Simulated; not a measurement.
Question: F in space group C2/c (No. 15; F on 8f) is relaxed with plane-wave PAW r²SCAN. What lattice parameters of the conventional cell result?

Answer: a = 5.098 Å, b = 3.393 Å, c = 6.586 Å, β = 90.6°.

Question: Give the free coordinates with the occupied sites.

Answer: In one choice of origin and axes:

```csv
atom,site,symmetry,x,y,z
F,8f,1,0.2492,0.3436,0.4052
```

Question: Is it a metal or does it have a gap at this level?

Answer: A gap of 3.97 eV, direct.

Symmetry was held in the r²SCAN relaxation. The substance is a gas or liquid at ambient conditions; this is its low-temperature solid. A crystal of weakly bound molecules computed without a dispersion correction: the cell and the soft elastic constants depend strongly on that.

Potentials: the later of the program's two PAW sets.
